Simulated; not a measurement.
Question: P$_{2}$Ru in space group Pnnm (No. 58; P on 4g, Ru on 2a) is relaxed with PBEsol in a plane-wave PAW code. What lattice parameters of the conventional cell result?

Answer: a = 5.103 Å, b = 5.869 Å, c = 2.862 Å.

Question: Give the free coordinates with the occupied sites.

Answer: In one choice of origin and axes:

```
atom  site  symmetry       x       y       z
----  ----  --------  ------  ------  ------
P       4g       ..m  0.1625  0.3718  0.0000
Ru      2a     ..2/m  0.0000  0.0000  0.0000
```

Question: Is it a metal or does it have a gap at this level?

Answer: A gap of 0.46 eV, indirect.

The first step of the workflow began from a Materials Project structure, measured or hypothetical; the Crystallography Open Database files this formula in space group No. 58, but the cells were not matched. Its standing as an ambient phase is unchecked. The PBEsol relaxation kept the symmetry of its start; its stability against distortions is not shown here. No spin polarisation was allowed. Scalar-relativistic: spin–orbit coupling is off unless named, which matters more the heavier the elements.

Potentials: the later of the program's two PAW sets.
